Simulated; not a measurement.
A starting guess for Mg$_{3}$TiNO$_{3}$:

```
CELL_PARAMETERS angstrom
      2.98364     0.00000     0.00000
      0.00000     2.98364     0.00000
      0.00000     0.00000     8.43900
ATOMIC_POSITIONS crystal
  Ti 0.00000 0.00000 0.00000
  N  0.50000 0.50000 0.00000
  Mg 0.50000 0.50000 0.25253
  O  0.00000 0.00000 0.25253
  Mg 0.00000 0.00000 0.50169
  O  0.50000 0.50000 0.50169
  Mg 0.50000 0.50000 0.75084
  O  0.00000 0.00000 0.75084
```

Spin-polarised; directions of the starting spins, atom by atom: ↑ 0 0 0 0 0 0 0.

Q: What pressure and largest force component does plane-wave PAW r²SCAN find here?

A: 1.2 GPa and 0.79 eV/Å.

Q: Cell and atoms are relaxed under the start's symmetry. What changes?

A: The volume grows by 0.5 % and the energy changes by -8 meV/atom; space group P4/mmm (from P4mm). Structure at the end of this first relaxation, on a coarse k-mesh:
```
CELL_PARAMETERS angstrom
      2.96214     0.00000     0.00000
      0.00000     2.96214     0.00000
      0.00000     0.00000     8.60368
ATOMIC_POSITIONS crystal
  Ti 0.00000 0.00000 0.00126
  N  0.50000 0.50000 0.00127
  Mg 0.50000 0.50000 0.25452
  O  0.00000 0.00000 0.25691
  Mg 0.00000 0.00000 0.50124
  O  0.50000 0.50000 0.50129
  Mg 0.50000 0.50000 0.74803
  O  0.00000 0.00000 0.74562
```

The start of the workflow was typed in or built on a structure type; neither database checked (COD, Materials Project) lists it. Its standing as an ambient phase is unchecked. The r²SCAN relaxation could gain symmetry, as it did here, but not lose any of its start's; the structure's stability against distortions is not shown here. This relaxation began spin-polarised and ended with a small moment of 0.28 μB per cell, mostly on Ti; it is not shown to be the lowest magnetic state. The cell computed holds one magnetic atom, so no antiferromagnetic order was within reach.

Potentials: the earlier of the program's two PAW sets. The files were generated under PBE; for other functionals the program regenerates the frozen cores, and for LDA and PBEsol the local potential too.
